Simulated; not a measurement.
OsO$_{2}$:
```
CELL_PARAMETERS angstrom
      4.50828     0.00000     0.00000
      0.00000     4.50828     0.00000
      0.00000     0.00000     3.20616
ATOMIC_POSITIONS crystal
  Os 0.00000 0.00000 0.00000
  Os 0.50000 0.50000 0.50000
  O  0.30814 0.30814 0.00000
  O  0.19186 0.80814 0.50000
  O  0.69186 0.69186 0.00000
  O  0.80814 0.19186 0.50000
```

Relaxed with PBE. Special points in fractions of this cell's reciprocal vectors: Γ (0.000, 0.000, 0.000); X (0.000, 0.500, 0.000); M (0.500, 0.500, 0.000); Z (0.000, 0.000, 0.500); R (0.000, 0.500, 0.500); A (0.500, 0.500, 0.500).

### Question
List the band energies nearest the Fermi level at these points for plane-wave PAW PBE.

### Answer
In eV from the Fermi level; about four levels below and three above (degenerate sets whole), none deeper than 8.9 eV; points with the same levels are listed once.

```tsv
k	below	above
Γ	-1.22 -1.22 -1.20 -1.12	2.09 2.16 4.32
X	-0.60 -0.60 -0.25 -0.25	0.56 0.56 4.59 4.59
M	-1.30 -1.30 -1.17 -1.17	0.89 0.89 3.62 3.62
Z	-3.91 -3.91 -0.64 -0.64	0.15 0.15 1.00 1.00
R	-1.69 -1.69 -0.46 -0.46	1.33 1.33 2.46 2.46
A	-0.51 -0.51 -0.48 -0.48	0.39 0.39 3.29 3.29
```

Space group P4_2/mnm (rutile). The workflow started from an entry of the Crystallography Open Database (COD). Whether it is the stable phase at ambient conditions was not checked. The cell was relaxed with PBE under the symmetry of its start; whether a distortion lowers the energy is not shown. The run is not spin-polarised. Spin–orbit coupling is left out wherever it is not named.

Potentials: the later of the program's two PAW sets.
